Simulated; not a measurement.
Input:

FeTi2CO2:
```xyz
6
Lattice="2.9840 0.0000 0.0000 -1.4920 2.5843 0.0000 0.0000 0.0000 7.6095" Properties=species:S:1:pos:R:3 pbc="T T T"
O      0.0000     1.7228     5.1397
Ti     1.4920     0.8614     6.4340
C      0.0000     0.0000     0.0000
Ti     0.0000     1.7228     1.1755
O      1.4920     0.8614     2.4698
Fe     0.0000     0.0000     3.8048
```
The run is spin-polarised.

This is the PBE+D3(BJ)-relaxed structure.

Task: All from the unnamed program at the PBE+D3(BJ) level (PAW), unless another level is named. Give the magnetic order.

Result: ferromagnetic.

Task: Give the Bader charges.

Result: O -1.36, Ti +1.72, C -1.88, Fe +1.17 e.

Space group P-3m1. A made-up cell: these elements were put on the sites of a structure type; neither database checked (COD, Materials Project) lists it. Whether it is the stable phase at ambient conditions was not checked. Symmetry was held in the PBE+D3(BJ) relaxation; its stability against distortions is not shown here. The final state is ferromagnetic, chosen from 5 collinear starts compared on coarse meshes (ties went to the first, and starts can fall back to one state), not a proven ground state; the order with neighbouring Fe layers antiparallel is almost equal in energy. No Hubbard U is applied.

Potentials: the later of the program's two PAW sets.
